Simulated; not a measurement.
InI:
```
InI
1.0
    2.43566    -6.52414     0.00000
    2.43566     6.52414     0.00000
    0.00000     0.00000     4.93171
In I
2 2
Direct
  0.60598   0.39402   0.25000
  0.39402   0.60598   0.75000
  0.85634   0.14366   0.25000
  0.14366   0.85634   0.75000
```

Relaxed with PBE. Special points in fractions of this cell's reciprocal vectors: Γ (0.000, 0.000, 0.000); Y (-0.500, 0.500, 0.000); C0 (-0.285, 0.715, 0.000); Σ0 (0.285, 0.285, 0.000); Z (0.000, 0.000, 0.500); A0 (0.285, 0.285, 0.500); E0 (-0.285, 0.715, 0.500); T (-0.500, 0.500, 0.500); S (0.000, 0.500, 0.000); R (0.000, 0.500, 0.500).

Problem. List the band energies nearest the valence-band maximum at these points for PBE in a plane-wave PAW code.

Solution. In eV from the valence-band maximum; about four levels below and three above (degenerate sets whole), none deeper than 8.9 eV; points with the same levels are listed once.

```tsv
k	below	above
Γ	-2.10 -1.81 -1.43 -0.68	3.78 3.99 4.01
Y	-1.85 -1.44 -1.01 -0.63	1.85 3.45 4.10
C0	-1.58 -1.39 -0.57 -0.08	2.11 2.15 2.33
Z	-1.58 -1.58 -0.34 -0.34	2.10 2.10 2.85 2.85
A0	-2.03 -2.03 -1.25 -1.25	2.73 2.73 4.68 4.68
T	-1.32 -1.32 -0.37 -0.37	1.84 1.84 3.26 3.26
S	-1.71 -1.48 -0.41 -0.21	2.17 2.24 2.34
R	-2.60 -2.60 -1.19 -1.19	2.89 2.89 4.47 4.47
```

Space group Cmcm. The workflow started from an entry of the Crystallography Open Database (COD). Whether it is the stable phase at ambient conditions was not checked. The cell was relaxed with PBE under the symmetry of its start; its stability against distortions is not shown here. A crystal of weakly bound layers computed without a dispersion correction: the cell and the soft elastic constants depend strongly on that. Scalar-relativistic: spin–orbit coupling is off unless named, which matters more the heavier the elements.

Potentials: the later of the program's two PAW sets.
